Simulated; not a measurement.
ZrO$_{2}$: random displacements

All numbers below come from an electronic-structure code, DFT LDA, scalar-relativistic, plane waves, PAW. Cutoff 420 eV, Γ-centred 6×6×8 k-points, Gaussian smearing of 0.05 eV. No spin polarisation. Energies are free energies at this smearing, counted from the undisturbed cell; pressure is positive in compression.

Reference structure (relaxed at this level; this rutile-type form isn't the usual structure):

```
Zr O
1.0
     4.81304    0.00000    0.00000
     0.00000    4.81304    0.00000
     0.00000    0.00000    3.22190
Zr O
2 4
Direct
  0.00000 0.00000 0.00000
  0.50000 0.50000 0.50000
  0.69440 0.30560 0.00000
  0.19440 0.19440 0.50000
  0.80560 0.80560 0.50000
  0.30560 0.69440 0.00000
```

The atoms are displaced (Å, in the unstrained cell):

```csv
atom,ux,uy,uz
Zr1,-0.166,0.005,0.067
Zr2,0.052,-0.003,-0.030
O3,-0.007,0.008,-0.088
O4,0.132,-0.136,-0.013
O5,-0.154,0.106,-0.055
O6,0.143,0.020,0.119
```

Strain (Voigt, engineering shear): (-0.0265, 0.0611, -0.0500, 0.0119, 0.0014, 0.0563).

Q: What are the energy change, the stress and the forces?

A: ΔE = 253.1 meV/atom; stress (xx, yy, zz, yz, xz, xy; compression positive) (5.75, 5.04, 32.05, -11.25, 4.09, -13.30) GPa; gap on the mesh 3.30 eV.
```
atom Fx (eV/Å) Fy Fz
 Zr1       3.93   0.33  -1.15
 Zr2      -1.84  -0.22   0.53
  O3       1.45  -0.55   1.82
  O4      -1.09   0.59  -0.17
  O5       0.16  -1.22   1.58
  O6      -2.61   1.07  -2.61
```

Cost: 1 run of about 0.97 core-minutes, on Intel Xeon Processor @ 2.50GHz (Skylake/Cascade Lake) (shared hosts).